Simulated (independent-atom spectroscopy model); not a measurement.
Calculated thin-foil intensities (RBEB ionisation, xraylib yields and rates) for an ideal detector. Only a fixed set of main lines is modelled (Kα, Kβ; from Sc Lℓ, Lη, Lα, Lβ1-4,6,15, Lγ1-3; from Gd Mα and Mβ, which are rough), and Siegbahn partners within 80 eV are merged at their weighted mean. Lines under 0.5 % are left out. Conditions: 120 keV beam, spectrum up to 40 keV.

Question: Every element of the compound shows at least one peak. Which elements are present, and in what ratio?

```
energy (keV)  relative intensity
       0.446                 2.4
       0.454                0.79
       0.511                 9.5
       0.518                 3.3
       0.525               100.0
       0.590                0.83
       1.254                18.4
       1.582                0.99
       1.806                24.8
       1.872                10.6
       1.943                 1.5
       2.010                42.4
       2.136                 1.9
       4.950                23.6
       5.427                 3.1
      14.142                12.5
      15.832                 2.0
```

In this model the signal per atom, relative to the largest, is 0.950 for the peak at 4.950, 0.504 for the peak at 0.525, 0.742 for the peak at 1.254, 1.00 for the peak at 1.806, 0.856 for the peak at 2.010.

Answer: SrMgVP₂O₈. Assignments: 0.446 V Lℓ, 0.454 V Lη, 0.511 V Lα1,2, 0.518 V Lβ1, 0.525 O Kα1,2, 0.590 V Lβ3,4, 1.254 Mg Kα1,2, 1.582 Sr Lℓ, 1.806 Sr Lα1,2, 1.872 Sr Lβ1, 1.943 Sr Lβ3,4, 2.010 P Kα1,2, 2.136 P Kβ1,3, 4.950 V Kα1,2, 5.427 V Kβ1,3, 14.142 Sr Kα1,2, 15.832 Sr Kβ1,3. Intensity over signal per atom gives V 23.6/0.950 ≈ 25, O 100.0/0.504 ≈ 200, Mg 18.4/0.742 ≈ 25, Sr 24.8/1.00 ≈ 25, P 42.4/0.856 ≈ 50, in the ratio 1 : 8 : 1 : 1 : 2.
